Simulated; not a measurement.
A geometry of FeNi away from equilibrium: step 3 of the relaxation of a generated cell, FeNi placed in the AFLOW prototype AB_oP8_57_d_d (as in TlF). Method: PBEsol (plane waves to 420 eV, PAW, scalar-relativistic). Γ-centred k-mesh 7×8×8 on the run's cell (coarser than for final values), Fermi–Dirac smearing 0.05 eV.

```
CELL_PARAMETERS angstrom
      4.83851     0.00000     0.00000
      0.00000     4.41791     0.00000
      0.00000     0.00000     4.20658
ATOMIC_POSITIONS crystal
  Fe 0.33046 0.53887 0.25000
  Fe 0.33046 0.96113 0.75000
  Fe 0.66954 0.03887 0.25000
  Fe 0.66954 0.46113 0.75000
  Ni 0.85936 0.56201 0.25000
  Ni 0.85936 0.93799 0.75000
  Ni 0.14064 0.06201 0.25000
  Ni 0.14064 0.43799 0.75000
```
Spin-polarised start, with parallel moments on Fe, Ni.

### Question
What forces act on the atoms (eV/Å)?

### Answer
```csv
atom,Fx,Fy,Fz
Fe1,2.22,0.66,0.00
Fe2,2.22,-0.66,0.00
Fe3,-2.22,0.66,0.00
Fe4,-2.22,-0.66,0.00
Ni5,0.24,-0.15,0.00
Ni6,0.24,0.15,0.00
Ni7,-0.24,-0.15,0.00
Ni8,-0.24,0.15,0.00
```

### Question
What is the pressure?

### Answer
+2.3 GPa, compression positive.

Spin state reached: ferromagnetic (net 1.62 μB/atom), from parallel starting moments; other spin orders were not run from this start.

The run could not lose the symmetry of its start: the end is stationary, and may be a saddle point rather than a minimum.

The end of the path is a generated cell of FeNi: the first start was made by placing the elements on the sites of a structure type, and the end was not matched to a known phase here, so it may be hypothetical.
